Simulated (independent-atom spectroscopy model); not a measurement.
## Electron backscattering and penetration of KW₃O₉

Material: KW₃O₉, density 6.398 g/cm³ (from a DFT-relaxed cell). Monte Carlo simulation with 6000 electron tracks, free-atom Dirac elastic cross sections and the Joy-Luo stopping power; no straggling, secondaries or channelling.

Beam tilt 45° from the normal.

```csv
beam (keV),backscatter coefficient,mean exit energy / beam energy,depth holding 99 % of tracks (nm),median deposition depth (nm),radius holding 90 % of exits (nm)
15,0.50,0.76,890,240,510
25,0.49,0.77,2000,560,1100
30,0.51,0.78,2700,720,1500
```

Run: 1.7 s of CPU time on 1 thread of Intel(R) Xeon(R) Processor @ 2.60GHz (shared host), peak memory 0.87 GiB.
